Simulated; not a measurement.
## Two-dimensional TaGe2P4, first-principles data

TaGe2P4:
```xyz
7
Lattice="3.5898 0.0000 0.0000 -1.7949 3.1089 0.0000 0.0000 0.0000 45.0000" Properties=species:S:1:pos:R:3 pbc="T T F"
P      0.0000     2.0726    17.7305
Ge     1.7949     1.0363    18.7689
P      1.7949     1.0363    21.0748
Ta     0.0000     0.0000    22.5000
P      1.7949     1.0363    23.9252
Ge     1.7949     1.0363    26.2311
P      0.0000     2.0726    27.2695
```
Free-standing layer in the xy plane with vacuum along z and no interaction between images.

Method: r²SCAN+D4 in a plane-wave PAW code. Lattice and atoms are relaxed at this level; other levels are named.

**Structure**

```yaml
In-plane lattice: a = 3.590 Å
distance_between_the_outermost_nuclei: 9.54 Å
```

**Electronic structure**

```yaml
electronic_character: metallic
work_function: 5.42 eV
```

Space group P-6m2 (MA2Z4 (prismatic core, outer Z over the empty site)-type). The layer was typed in or built on a layer type; whether it exists free-standing was not checked. The r²SCAN+D4 relaxation kept the symmetry of its start; whether a distortion lowers the energy is not shown. The workflow began spin-polarised and lost its moments. The cell computed holds only one Ta atom, so no antiferromagnetic order was within reach. Spin–orbit coupling is left out wherever it is not named.

Potentials: the later of the program's two PAW sets.
